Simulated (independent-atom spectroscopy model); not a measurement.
## X-ray reflectivity of SrTiO₃ / ZnSe / Al₂O₃

Calculated: specular X-ray reflectivity by Parratt recursion with Névot-Croce roughness and Henke factors; no beam divergence or background; θ is the grazing angle of incidence, not 2θ. Photon energy 6930.3 eV; layers from the top.

```
 layer  density (g/cm³)  thickness (nm)  roughness of its top (nm)
SrTiO₃             4.55            30.7                       0.12
  ZnSe             5.25            2.46                        0.6
 Al₂O₃             3.95       substrate                       0.39
```

```
θ (°)  log₁₀ R
 0.08    -0.01
 0.11    -0.02
 0.14    -0.02
 0.17    -0.03
  0.2    -0.04
 0.23    -0.05
 0.26    -0.06
 0.29    -0.08
 0.32    -0.13
 0.35    -0.37
 0.38    -0.84
 0.41    -1.01
 0.44    -1.30
 0.47    -1.49
  0.5    -1.53
 0.53    -1.70
 0.56    -1.95
 0.59    -2.01
 0.62    -1.99
 0.65    -2.10
 0.68    -2.34
 0.71    -2.47
 0.74    -2.39
 0.77    -2.39
  0.8    -2.55
 0.83    -2.80
 0.86    -2.82
 0.89    -2.70
 0.92    -2.72
 0.95    -2.90
 0.98    -3.14
 1.01    -3.11
 1.04    -2.98
 1.07    -3.00
  1.1    -3.18
 1.13    -3.41
 1.16    -3.37
 1.19    -3.24
 1.22    -3.24
 1.25    -3.41
 1.28    -3.62
 1.31    -3.60
 1.34    -3.47
 1.37    -3.46
  1.4    -3.60
 1.43    -3.80
 1.46    -3.81
 1.49    -3.69
 1.52    -3.67
 1.55    -3.78
```

The reflectivity stays below one half from 0.35° on. Away from its ends the grid shows 7 minima deeper than 0.02 in log₁₀ R, and log₁₀ R is -3.8 at 1.55°.
